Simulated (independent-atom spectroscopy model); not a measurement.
Simulated: angle-resolved photoelectron peak ratio of a uniform film on a substrate, with effective attenuation lengths from TPP-2M inelastic mean free paths (nominal band gaps) corrected for elastic scattering by the single-scattering albedo, Dirac-Hartree-Slater cross sections, magic-angle geometry in the dipole approximation. Angles are from the surface normal. Film MoS₂ (5.05 g/cm³) on GaAs (5.32 g/cm³), photon energy 1486.7 eV, peaks Mo 3p3/2 (film) and Ga 2p3/2 (substrate).

Attenuation lengths: 1.77 nm for the film peak in the film, 0.743 nm for the substrate peak in the film and 0.826 nm in the substrate.

**Question.** The model is R = R∞·[1 − exp(−d/(L_f cos θ))]/exp(−d/(L_s cos θ)), with L_f and L_s the lengths of the film and substrate peaks in the film, and R∞ = 0.5160 the ratio of the two bulk signals. How thick is the film?

| emission angle (°) | film/substrate ratio |
| --- | --- |
| 0 | 1.55 |
| 10 | 1.61 |
| 20 | 1.81 |
| 30 | 2.23 |
| 40 | 3.13 |
| 45 | 3.97 |
| 50 | 5.36 |
| 55 | 7.89 |

**Answer.** d = 1.3 nm. At normal emission 1 − exp(−d/L_f) = 0.521 and exp(−d/L_s) = 0.174, which gives R ≈ 1.55.
